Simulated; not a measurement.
Relaxed-ion elastic tensor of ScF₃ (ReO3 type, Pm-3m) in GPa (Voigt order), PBEsol in a plane-wave PAW code; density 2.60 g/cm³, 16.26 Å³ per atom.

```
      1     2     3     4     5     6
-  ----  ----  ----  ----  ----  ----
1   253  18.3  18.3   0.0   0.0   0.0
2  18.3   253  18.3   0.0   0.0   0.0
3  18.3  18.3   253   0.0   0.0   0.0
4   0.0   0.0   0.0  18.4   0.0   0.0
5   0.0   0.0   0.0   0.0  18.4   0.0
6   0.0   0.0   0.0   0.0   0.0  18.4
```

Task: Is the crystal mechanically stable?

Result: Yes: the smallest eigenvalue of C is 18.4 GPa.

Task: Work out the Voigt, Reuss and Hill averages.

Result: K_V = 96.5, K_R = 96.5, K_H = 96.5; G_V = 57.9, G_R = 27.8, G_H = 42.8 GPa.

Task: Give Young's modulus, Poisson's ratio, Pugh's ratio and the universal anisotropy index.

Result: E = 9KG/(3K + G) = 112 GPa; ν = 0.31; K/G = 2.25 (ductile by the Pugh limit of 1.75); A_U = 5G_V/G_R + K_V/K_R − 6 = 5.43.

Task: Estimate the sound speeds and the Debye temperature.

Result: v_l = √((K + 4G/3)/ρ) = 7680 m/s, v_t = √(G/ρ) = 4060 m/s, mean 4540 m/s; Θ = (h/k)(3n/4πV)^(1/3) v_m = 533 K.

Task: Give the Zener ratio and Young's modulus along [100], [110] and [111].

Result: A = 2C44/(C11 − C12) = 0.16; 1/E = S11 − 2(S11 − S12 − S44/2)Γ with Γ = 0, 1/4, 1/3 gives 250, 64.7, 51.9 GPa.

Task: Solve the Christoffel equation for the three sound speeds along [100], [110], [111].

Result: Eigenvalues of C_ijkl n_j n_l equal ρv². In km/s, slowest first: [100] 2.66, 2.66, 9.85; [110] 2.66, 6.71, 7.69; [111] 5.69, 5.69, 6.82.

The workflow started from a Materials Project entry (that database holds measured and hypothetical structures alike); the Crystallography Open Database files this formula in space group No. 221, but the cells were not matched. Its standing as an ambient phase is unchecked. The PBEsol relaxation kept the symmetry of its start; its stability against distortions is not shown here. The run is not spin-polarised.

Potentials: the earlier of the program's two PAW sets. The files were generated under PBE; for other functionals the program regenerates the frozen cores, and for LDA and PBEsol the local potential too.
